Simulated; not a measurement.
Given:

CaO:
Space group P4/nmm, origin choice 1 (No. 129); a = 4.169 Å, b = 4.169 Å, c = 3.195 Å, α = 90.00°, β = 90.00°, γ = 90.00°

```
atom  site  symmetry       x       y       z
----  ----  --------  ------  ------  ------
Ca      2c       4mm  0.5000  0.0000  0.2933
O       2a      -4m2  0.0000  0.0000  0.0000
```

This is the r²SCAN-relaxed structure.

Problem. All from plane-wave PAW r²SCAN, unless another level is named. Estimate the Bader charges.

Solution. Ca +1.50, O -1.50 e.

The start of the workflow was typed in or built on a structure type; neither database checked (COD, Materials Project) lists it. It is not the phase usual at ambient conditions (space group No. 225). Symmetry was held in the r²SCAN relaxation; whether a distortion lowers the energy is not shown. The volume moved by -17 % from the start of the relaxation.

Potentials: the earlier of the program's two PAW sets. The files were generated under PBE; for other functionals the program regenerates the frozen cores, and for LDA and PBEsol the local potential too.
